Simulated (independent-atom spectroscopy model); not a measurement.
# Data sheet for InGaTe₂ from an independent-atom model

Density 5.831 g/cm³ (from a DFT-relaxed cell); formula mass 440 g/mol; mass fractions In 26.1 %, Ga 15.9 %, Te 58.0 %.

**Neutron scattering length density.** Computed from tabulated neutron scattering lengths and cross sections; absorption goes as the wavelength, and magnetic scattering is left out. The compound holds a resonant absorber, so the scattering length and the 1/v rule are uncertain.

Wavelength 4.75 Å.

- Scattering length density: 1.81 × 10⁻⁶ Å⁻²
- Critical q: 0.00955 Å⁻¹
- Absorption coefficient: 4.34 cm⁻¹
- Incoherent coefficient: 0.00703 cm⁻¹
- N × coherent cross section (no crystal structure): 0.137 cm⁻¹
- 1/e length, absorption and incoherent: 2.30 mm
- X-ray scattering length density at Cu Kα (rₑNΣf₁, Henke): 41.1 × 10⁻⁶ Å⁻²

**Ion backscattering.** Simulated ion backscattering from a thin film (Rutherford cross sections with L'Ecuyer screening, mean atomic weights, no energy loss or resonances); ideal resolution, and atoms about as light as the ion give no peak.

Conditions: 1.5 MeV ⁴He ions, scattering angle 150°.

| energy (keV) | assignment | relative intensity | kinematic factor | cross section (b/sr) |
| --- | --- | --- | --- | --- |
| 1210 | Ga | 17.8 | 0.8069 | 2.51 |
| 1317 | In | 44.4 | 0.8780 | 6.26 |
| 1334 | Te | 100.0 | 0.8895 | 7.05 |
